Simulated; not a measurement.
A decomposition energy, worked out: Si3BTe2

Method: DFT PBE, scalar-relativistic, plane waves, PAW. All cells share a 420 eV cutoff and Γ-centred k meshes spaced at most about 0.3 Å⁻¹ (about 0.25 or finer for metals, 2π included). No spin polarisation.

Energies over the elements count from the elements' standard structures at the same level, with no fitted energy shifts.

Temperature and zero-point effects are left out. Weakly bound directions are ill-defined at this level, which has no dispersion term (Si3BTe2 P4mm). These runs have no spin–orbit coupling, which can matter for Te. In Si3BTe2 P4mm an odd number of electrons in the primitive cell allows no gap without spin; a larger cell or a magnetic state could open one. The reference form of Te is held partly by dispersion forces, which this level lacks.

A trial structure of Si3BTe2 (reached from: MnAl2Cr3 type (P4mm); relaxed: space group P4mm (No. 99), a = 3.132 Å, c = 12.668 Å) has a formation energy of 0.538 eV/atom. It holds Si–Si nets (shortest 2.47 Å). At its composition the lowest mixture among the elements and 4 reference phases computed alike (known compounds that weren't computed, and may change it: SiTe2) consists of these:

```json
{"phase": "Si (solid)", "source": "element", "ΔE_f (eV/atom)": "-0.001"}
{"phase": "Te (solid)", "source": "element", "ΔE_f (eV/atom)": "0.000"}
{"phase": "SiB3 (Imma)", "source": "Materials Project", "ΔE_f (eV/atom)": "-0.040"}
```

The lowest database cell of Si (-0.001) lies slightly below the reference, hence the non-zero entry.

Question: Write the balanced decomposition and find its energy per atom, per formula unit and per mole of formula units.

Answer: Balancing Si, B and Te gives 3 Si3BTe2 → 8 Si + 6 Te + SiB3. The left side holds 18 atoms, and the products take 8/18 (Si), 6/18 (Te) and 4/18 (SiB3) of them. The mixture therefore lies at 8/18 × (-0.001) + 6/18 × (0.000) + 4/18 × (-0.040) = -0.009 eV/atom. The reaction energy is -0.009 − (0.538) = -0.547 eV/atom. Times 6 atoms that is -3.282 eV per Si3BTe2, and times 96.485 it is -317 kJ per mole of Si3BTe2. Decomposition is downhill, so the trial structure is unstable against this mixture.
